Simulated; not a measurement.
# Stress against strain in ZrHg3

```xyz
4
Lattice="4.3652 0.0000 0.0000 0.0000 4.3652 0.0000 0.0000 0.0000 4.3652" Properties=species:S:1:pos:R:3 pbc="T T T"
Zr    0.0000    0.0000    0.0000
Hg    0.0000    2.1826    2.1826
Hg    2.1826    0.0000    2.1826
Hg    2.1826    2.1826    0.0000
```

Atom numbers follow the list: Zr1, Hg2, Hg3, Hg4.

The cell is COD entry 1522700, as deposited and not checked against the literature; nothing was relaxed.

Spin–orbit coupling is left out, though it moves levels of the heavy atoms by tenths of an eV or more.

The calculation used an electronic-structure code, DFT, PBEsol, all-electron LAPW, scalar-relativistic.

Numerical set-up: a Γ-centred 8×8×8 k mesh, Fermi–Dirac smearing of 0.05 eV, basis error target 0.5 meV/atom, no spin polarisation.

The strain is applied along the Cartesian axes of the cell as listed (γ is the engineering shear, twice εxy = εyz = εzx). Fractional coordinates are held (clamped ions).

σ is the change of stress from the unstrained cell, whose pressure is -0.24 GPa (positive in compression); in σ tension is positive, so slopes are stress–strain coefficients at that pressure. In a metal the k mesh adds noise.

Only quantities that a quadratic follows smoothly over the whole series are listed; rougher ones are left out.

```tsv
γ	σxy (GPa)
-0.0200	-0.91
-0.0100	-0.45
0.0000	0.00
0.0200	0.96
```

Q: Fit the series and read off the stiffness at zero strain.

A: Least-squares fits y = p0 + p1 x + p2 x² to the rows give σxy (GPa): p1 = 46.7, p2 = 52. So C44 (clamped ions) = 47 GPa.

Q: One run, at γ = 0.0100, is withheld. Predict its row.

A: The fits give 0.48; the run gave 0.47.

Time and hardware: 5 timed runs behind this (inputs of 4 atoms) took 88 s to 3.2 min of wall time each (median 94 s), on one thread of Arm Neoverse V1 or Intel Xeon Platinum 8488C (Sapphire Rapids). Launch command: `dft run input.yaml --threads 1 --pin off --max-ram 4096MiB --backend cpu --events-out ev --progress --plain --runs-dir out`. The hosts were shared with other jobs. The program was a development build.
